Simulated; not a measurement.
# TiAl: computed property card

TiAl:
```
TiAl
1.0
    2.84931     0.00000     0.00000
   -1.42465     2.46757     0.00000
    0.00000     0.00000     4.61647
Ti Al
1 1
Direct
  0.00000   0.00000   0.00000
  0.33333   0.66667   0.50000
```

Space group P-6m2 (No. 187); conventional cell a = 2.8493 Å, b = 2.8493 Å, c = 4.6165 Å, α = 90.00°, β = 90.00°, γ = 120.00°.

Method: PBEsol in a plane-wave PAW code. Geometry: relaxed at this level of theory. Other levels are named where they apply.

### Cell and energy

```json
{
  "volume_per_atom": "16.23 Å³",
  "density": "3.83 g/cm³",
  "Formation energy from the elements (no fitted shifts)": "-0.24 eV/atom"
}
```

### Electronic structure

```json
{
  "electronic_character": "metallic (no gap)",
  "Density of states at the Fermi level": "1.4 states/eV per atom (mean over ±0.08 eV)"
}
```

### Mechanics

```json
{
  "Bulk modulus (Birch–Murnaghan fit)": "110 GPa",
  "Pressure derivative B′": "3.6",
  "Elastic constants (relaxed ions, GPa)": "C11 = 142, C12 = 106, C13 = 68.9, C33 = 239, C44 = 75.0",
  "mechanical_stability": "stable (all eigenvalues of C positive)",
  "hill_bulk_and_shear_moduli": "112 and 42.5 GPa",
  "Young's modulus": "113 GPa",
  "Poisson's ratio": "0.33",
  "debye_temperature_from_the_elastic_constants": "440 K"
}
```

### Phonons

```json
{
  "highest_zone_centre_frequency": "341 cm⁻¹",
  "zone_centre_stability": "no imaginary mode at Γ"
}
```

The first step of the workflow began from a Materials Project structure, measured or hypothetical; the Crystallography Open Database copy checked does not list it. With Ti and Al taken as one species the cell has the higher symmetry P6_3/mmc, so it may be an ordered model of a mixed-site phase. It is not the phase usual at ambient conditions (space group No. 123). The cell was relaxed with PBEsol under the symmetry of its start. The run is not spin-polarised. As this level gives no gap, shear constants depend on the k-mesh and smearing (Fermi–Dirac, 0.1 eV here). As this level gives no gap, phonon frequencies hold no LO–TO term and depend on the k-mesh and smearing (Fermi–Dirac, 0.1 eV here). Axis ratios of metals converge slowly with the k-mesh, so a and c are less sure than the volume. The references are the lowest solids computed at this level, not always the standard phases.

Potentials: the earlier of the program's two PAW sets. The files were generated under PBE; for other functionals the program regenerates the frozen cores, and for LDA and PBEsol the local potential too.
